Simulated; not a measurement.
Given:

P in space group I4_132 (No. 214; P on 8a), a = b = c = 5.991 Å, α = β = γ = 90.00°; the cell used has 4 atoms.

This is the r²SCAN-relaxed structure.

All from DFT-r²SCAN with PAW potentials, unless another level is named. Give the electronic character.

metallic (no gap).

And the density of states at the Fermi level?

0.52 states/eV per atom (mean over ±0.08 eV).

The start of the workflow was typed in or built on a structure type; neither database checked (COD, Materials Project) lists it. It is not the phase usual at ambient conditions (space group No. 64). The r²SCAN relaxation kept the symmetry of its start; its stability against distortions is not shown here. The volume moved by 28 % from the start of the relaxation.

Potentials: the earlier of the program's two PAW sets. The files were generated under PBE; for other functionals the program regenerates the frozen cores, and for LDA and PBEsol the local potential too.
